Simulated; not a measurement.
Problem. RbCdF3 (cubic perovskite, Pm-3m) is relaxed with DFT-PBEsol with PAW potentials. What lattice parameters of the conventional cell result?

Solution. a = 4.411 Å.

Problem. Is it a metal or does it have a gap at this level?

Solution. A gap of 3.05 eV, indirect.

The first step of the workflow began from a Materials Project structure, measured or hypothetical; the Crystallography Open Database copy checked does not list it. Its standing as an ambient phase is unchecked. Symmetry was held in the PBEsol relaxation; whether a distortion lowers the energy is not shown. Spin–orbit coupling is left out wherever it is not named.

Potentials: the later of the program's two PAW sets.
